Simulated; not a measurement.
**Question.** Each is relaxed and computed with PBEsol in a plane-wave PAW code. Which is the only metal?
A. YSiNO2, P4/mmm (Y on 1b, Si on 1c, N on 1d, O on 2f)
B. Si3N4, I-43d (N on 16c, Si on 12b)
C. TaSi2, P6_422 (Ta on 3c, Si on 6i)
D. SiCO4, I-4 (Si on 2a, C on 2c, O on 8g)

**Answer.** C, TaSi2, P6_422 (Ta on 3c, Si on 6i). TaSi2: metal; YSiNO2: gap 1.51 eV (indirect); SiCO4: gap 6.96 eV (indirect); Si3N4: gap 3.95 eV (indirect). Typed or built starts, not in the databases checked: YSiNO2, P4/mmm (Y on 1b, Si on 1c, N on 1d, O on 2f); SiCO4, I-4 (Si on 2a, C on 2c, O on 8g). Not the usual ambient phase: Si3N4, I-43d (N on 16c, Si on 12b). Standing as an ambient phase not checked: TaSi2, P6_422 (Ta on 3c, Si on 6i). Unstable at this level: YSiNO2, P4/mmm (Y on 1b, Si on 1c, N on 1d, O on 2f). All cells were relaxed under the symmetry of their starts (and spin orders); stability against distortions was not tested throughout. Rows with no word on spin ran without spin polarisation. Scalar-relativistic: spin–orbit coupling is off unless named, which matters more the heavier the elements.

Potentials: the earlier of the program's two PAW sets. The files were generated under PBE; for other functionals the program regenerates the frozen cores, and for LDA and PBEsol the local potential too.
